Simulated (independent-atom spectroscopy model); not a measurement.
Microprobe k-ratios of CdH₂O₂

Material: CdH₂O₂, density 4.936 g/cm³ (from a cell in the Crystallography Open Database). k-ratios are calculated against notional pure-element standards by Monte Carlo with 8000 tracks; absorption is included, secondary fluorescence is not, and H to Be give no line. Absorption of lines under 1 keV comes from tables that are poor there, so their k-ratios are uncertain by tens of per cent; lines near an edge of the matrix are ill-defined too.

Beam 10 keV at normal incidence, take-off angle 40°.

| line | mass share (%) | k-ratio | k / mass fraction | escaping fraction | mean depth (nm) |
| --- | --- | --- | --- | --- | --- |
| Cd Lα | 76.8 | 0.669 | 0.87 | 0.95 | 150 |
| O Kα | 21.9 | 0.0918 | 0.42 | 0.27 | 190 |

Run: 0.36 s of CPU time on 1 thread of Intel(R) Xeon(R) Processor @ 2.60GHz (shared host), peak memory 0.87 GiB. The time includes the standards where they had not yet been cached.
